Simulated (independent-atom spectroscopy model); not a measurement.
Calculated by the mixture rule from the Elam, Ravel and Sieber tables (narrow beam). Densities come from database cells, mostly DFT-relaxed, and some compounds are hypothetical. Photon energy 8.048 keV.

Question: Which material comes closest to a target of 250 for μ/ρ (cm²/g)?
A. Sr₁₈ThCl₄₀ (3.219 g/cm³)
B. Th₂CoB₁₀ (7.97 g/cm³)
C. ThB₄Ir₄ (14.642 g/cm³)
D. PaBr₅ (4.543 g/cm³)

Answer: B. The values are Sr₁₈ThCl₄₀ 122.5; PaBr₅ 167.2; ThB₄Ir₄ 203.2; Th₂CoB₁₀ 243.1.
